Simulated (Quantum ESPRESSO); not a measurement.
Field gradients of Cs$_{3}$RbBr$_{4}$ from a PBE PAW density (pw.x of a modified build of Quantum ESPRESSO, JTH datasets) with the all-electron reconstruction of Petrilli and co-workers, 20 Ha, k-mesh 3×3×3 through Γ:

```xyz
8
Lattice="7.2467 0.0000 0.0000 0.0000 7.2467 0.0000 0.0000 0.0000 7.2467" Properties=species:S:1:pos:R:3 pbc="T T T"
Rb     0.0000     0.0000     0.0000
Br     3.6233     0.0000     0.0000
Cs     0.0000     3.6233     3.6233
Br     3.6233     3.6233     3.6233
Cs     3.6233     0.0000     3.6233
Br     0.0000     0.0000     3.6233
Cs     3.6233     3.6233     0.0000
Br     0.0000     3.6233     0.0000
```
The cell was made here from a computed Materials Project entry: one of 4 Cs replaced by Rb, cell and atoms relaxed (PBE without dispersion, pw.x of Quantum ESPRESSO, symmetry kept). The parent is CsBr in Fm-3m; whether this form has been observed was not checked. The swapped cell is a model, not a known phase. Stability against distortions was not tested.

Vzz is the sum of three terms, each taken along its main axis: the smooth valence density, the ions (nucleus and frozen core) with the augmentation charges of all other spheres, and the all-electron minus smooth density in the atom's own sphere. The split hangs on the datasets.  Cores are frozen. Against all-electron runs on small test molecules, this scheme's |Vzz| missed by −5 % on Br.

| site | smooth valence density | ions and other spheres | own sphere | Vzz (a.u.) |
|---|---|---|---|---|
| Br1 (atoms 2, 6, 8) | -0.008 | 0.013 | ? | ? |

Problem. Complete the blanks.

Solution. 
- Br1 (atoms 2, 6, 8), own sphere: 0.240
- Br1 (atoms 2, 6, 8), Vzz (a.u.): 0.246
